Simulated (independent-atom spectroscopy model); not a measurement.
X-ray reflectivity of CuO / Si

Model calculation of the specular X-ray reflectivity by Parratt recursion with Névot-Croce roughness and Henke factors; no beam divergence or background; θ is the grazing angle of incidence, not 2θ. Photon energy 8047.8 eV; layers from the top.

| layer | density (g/cm³) | thickness (nm) | roughness of its top (nm) |
| --- | --- | --- | --- |
| CuO | 5.85 | 8.82 | 0.3 |
| Si | 2.33 | substrate | 0.8 |

(θ (°), log₁₀ R): (0.100, -0.01), (0.150, -0.01), (0.200, -0.01), (0.250, -0.11), (0.300, -0.26), (0.350, -0.47), (0.400, -0.75), (0.450, -1.13), (0.500, -1.61), (0.550, -2.22), (0.600, -2.70), (0.650, -2.56), (0.700, -2.40), (0.750, -2.36), (0.800, -2.42), (0.850, -2.56), (0.900, -2.78), (0.950, -3.06), (1.000, -3.37), (1.050, -3.58), (1.100, -3.57), (1.150, -3.48), (1.200, -3.43), (1.250, -3.44), (1.300, -3.52), (1.350, -3.64), (1.400, -3.80), (1.450, -3.97), (1.500, -4.12), (1.550, -4.20), (1.600, -4.21), (1.650, -4.20), (1.700, -4.21), (1.750, -4.25), (1.800, -4.31), (1.850, -4.41), (1.900, -4.51), (1.950, -4.61), (2.000, -4.69), (2.050, -4.74), (2.100, -4.78), (2.150, -4.81), (2.200, -4.85), (2.250, -4.90), (2.300, -4.96), (2.350, -5.03), (2.400, -5.10), (2.450, -5.16), (2.500, -5.22), (2.550, -5.27), (2.600, -5.32), (2.650, -5.37), (2.700, -5.42), (2.750, -5.47), (2.800, -5.52), (2.850, -5.58), (2.900, -5.64), (2.950, -5.69), (3.000, -5.75), (3.050, -5.80)

The reflectivity stays below one half from 0.35° on. Away from its ends the grid shows 2 minima deeper than 0.02 in log₁₀ R, and log₁₀ R is -5.8 at 3.05°.
